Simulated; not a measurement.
**Data sheet: HfN (DFT)**

HfN:
```
HfN
1.0
    2.80415     0.00000     0.00000
    0.00000     2.80415     0.00000
    0.00000     0.00000     2.80415
Hf N
1 1
Cartesian
  0.00000   0.00000   0.00000
  1.40207   1.40207   1.40207
```

Space group Pm-3m (No. 221), CsCl type; conventional cell a = 2.8041 Å, b = 2.8041 Å, c = 2.8041 Å, α = 90.00°, β = 90.00°, γ = 90.00°.

Method: r²SCAN in a plane-wave PAW code. Geometry: relaxed at this level of theory. Other levels are named where they apply.

Cell and energy:

- Volume per atom = 11.02 Å³
- Density = 14.50 g/cm³
- Formation energy from the elements (no fitted shifts) = -0.85 eV/atom

Electronic structure:

- Electronic character = metallic (no gap)
- Density of states at the Fermi level = 0.50 states/eV per atom (mean over ±0.08 eV)

Mechanics:

* **Bulk modulus (Birch–Murnaghan fit)**: 255 GPa
* **Pressure derivative B′**: 4.3
* **Elastic constants (relaxed ions, GPa)**: C11 = 550, C12 = 109, C44 = 26.3
* **Mechanical stability**: stable (all eigenvalues of C positive)
* **Hill bulk and shear moduli**: 256 and 72.2 GPa
* **Young's modulus**: 198 GPa
* **Poisson's ratio**: 0.37
* **Debye temperature from the elastic constants**: 337 K

A made-up cell: these elements were put on the sites of a structure type; neither database checked (COD, Materials Project) lists it. It is not the phase usual at ambient conditions (space group No. 225). The r²SCAN relaxation kept the symmetry of its start; whether a distortion lowers the energy is not shown. The run is not spin-polarised. With an odd number of electrons in the cell and no spin polarisation, the count alone makes it a metal. As this level gives no gap, shear constants depend on the k-mesh and smearing (Fermi–Dirac, 0.1 eV here). The references are the lowest solids computed at this level, not always the standard phases (solids in place of the gases). Scalar-relativistic: spin–orbit coupling is off unless named, which matters more the heavier the elements.

Potentials: the later of the program's two PAW sets.
